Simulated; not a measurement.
The relaxed structure here is a generated cell of NbP: the first start was made by placing the elements on the sites of a structure type, and the end was not matched to a known phase here, so it may be hypothetical.

The end point of a relaxation of NbP. Space group Pnma (No. 62). All values below come from PBE (plane waves to 420 eV, PAW, scalar-relativistic).

```cif
data_Nb4P4
_chemical_formula_sum 'Nb4 P4'
_space_group_name_H-M_alt 'P 1'
_space_group_IT_number 1
_cell_length_a 5.97409
_cell_length_b 4.33051
_cell_length_c 4.71169
_cell_angle_alpha 90.000
_cell_angle_beta 90.000
_cell_angle_gamma 90.000
loop_
_space_group_symop_operation_xyz
  'x, y, z'
loop_
_atom_site_label
_atom_site_type_symbol
_atom_site_fract_x
_atom_site_fract_y
_atom_site_fract_z
_atom_site_occupancy
Nb1 Nb 0.18372 0.25000 0.14944 1
Nb2 Nb 0.31628 0.75000 0.64944 1
Nb3 Nb 0.81628 0.75000 0.85056 1
Nb4 Nb 0.68372 0.25000 0.35056 1
P1 P 0.04108 0.25000 0.65834 1
P2 P 0.45892 0.75000 0.15834 1
P3 P 0.95892 0.75000 0.34166 1
P4 P 0.54108 0.25000 0.84166 1
```

Volume per atom: 15.24 Å³
Band gap: zero (metallic)
Density of states at the Fermi level: about 0.42 states/eV/atom (0.05 eV Fermi–Dirac broadening, 8×11×10 k-mesh)
Shortest distances: Nb–P 2.47 Å; P–P 2.67 Å; Nb–Nb 3.13 Å
k-mesh: 8×11×10

Band energies at high-symmetry points (eV from the Fermi level; labels of this space group; no spin-orbit coupling), from −5 eV up to 1.5 eV:

```csv
point,energies
Γ,-4.08 -3.92 -2.91 -2.82 -2.62 -1.94 -1.77 -1.72 -1.20 0.01 0.14 0.45 0.45 0.64
X,-3.92 -3.92 -3.35 -3.35 -3.15 -3.15 -2.85 -2.85 -0.78 -0.78 -0.75 -0.75 0.93 0.93 1.07 1.07
S,-3.94 -3.94 -3.94 -3.94 -3.10 -3.10 -3.10 -3.10 -0.69 -0.69 -0.69 -0.69
Y,-4.44 -4.44 -3.42 -3.42 -2.64 -2.64 -2.45 -2.45 -1.13 -1.13 -0.31 -0.31 1.07 1.07
Z,-4.92 -4.92 -3.58 -3.58 -3.08 -3.08 -2.11 -2.11 -0.64 -0.64 -0.45 -0.45 -0.13 -0.13 1.31 1.31
U,-4.57 -4.57 -3.70 -3.70 -3.20 -3.20 -3.19 -3.19 -1.03 -1.03 -0.51 -0.51 0.67 0.67 1.07 1.07 1.52 1.52
R,-3.54 -3.54 -3.54 -3.54 -2.84 -2.84 -2.84 -2.84 -0.87 -0.87 -0.87 -0.87 1.16 1.16 1.16 1.16
T,-4.93 -4.93 -3.30 -3.30 -2.46 -2.46 -1.55 -1.55 -1.35 -1.35 -0.48 -0.48 0.03 0.03 0.50 0.50
```

No spin polarisation in the result.

The run could not lose the symmetry of its start: the end is stationary, and may be a saddle point rather than a minimum.
